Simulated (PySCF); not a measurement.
A molecule has these computed properties:

| Quantity | Value |
|---|---|
| dipole moment (B3LYP/def2-TZVPD, PySCF; gas phase, geometry B3LYP-D3(BJ)/def2-TZVPD) | 5.80 D |
| mean static polarisability (PBE/def2-TZVPD, PySCF; gas phase, geometry B3LYP-D3(BJ)/def2-TZVPD) | 27.6 bohr³ |
| highest occupied level (HF/def2-TZVPD, PySCF; gas phase, geometry B3LYP-D3(BJ)/def2-TZVPD) | -11.79 eV |
| highest occupied level (B3LYP/def2-TZVPD, PySCF; gas phase, geometry B3LYP-D3(BJ)/def2-TZVPD) | -7.93 eV |
| mean static polarisability (B3LYP/def2-TZVPD, PySCF; gas phase, geometry B3LYP-D3(BJ)/def2-TZVPD) | 24.8 bohr³ |
| dipole moment (r2SCAN/def2-TZVPD, PySCF; gas phase, geometry B3LYP-D3(BJ)/def2-TZVPD) | 5.61 D |
| dipole moment (PBE/def2-TZVPD, PySCF; gas phase, geometry B3LYP-D3(BJ)/def2-TZVPD) | 5.30 D |
| mean static polarisability (HF/def2-TZVPD, PySCF; gas phase, geometry B3LYP-D3(BJ)/def2-TZVPD) | 16.4 bohr³ |
| mean static polarisability (r2SCAN/def2-TZVPD, PySCF; gas phase, geometry B3LYP-D3(BJ)/def2-TZVPD) | 26.1 bohr³ |

### Question
Identify it.
A) AgF (SMILES [F][Ag])
B) H6AgN2+ (SMILES [NH3]->[Ag+]<-[NH3])
C) ClFMg (SMILES [F][Mg][Cl])
D) Ag2 (SMILES [Ag][Ag])

### Answer
A, AgF (SMILES [F][Ag]). The others differ: H6AgN2+ (SMILES [NH3]->[Ag+]<-[NH3]) has mean static polarisability 34.7 bohr³ (HF/def2-TZVPD, PySCF; gas phase, geometry PBE-D3(BJ)/def2-SVP) and mean static polarisability 42.0 bohr³ (r2SCAN/def2-TZVPD, PySCF; gas phase, geometry B3LYP-D3(BJ)/def2-SVP); Ag2 (SMILES [Ag][Ag]) has dipole moment 0.00 D (PBE/def2-TZVPD, PySCF; gas phase, geometry PBE0-D3(BJ)/def2-TZVPD) and mean static polarisability 86.0 bohr³ (PBE/def2-TZVPD, PySCF; gas phase, geometry PBE0-D3(BJ)/def2-TZVPD); ClFMg (SMILES [F][Mg][Cl]) has dipole moment 0.07 D (PBE/def2-TZVPD, PySCF; gas phase, geometry B3LYP-D3(BJ)/def2-TZVP) and mean static polarisability 36.6 bohr³ (PBE/def2-TZVPD, PySCF; gas phase, geometry B3LYP-D3(BJ)/def2-TZVP).
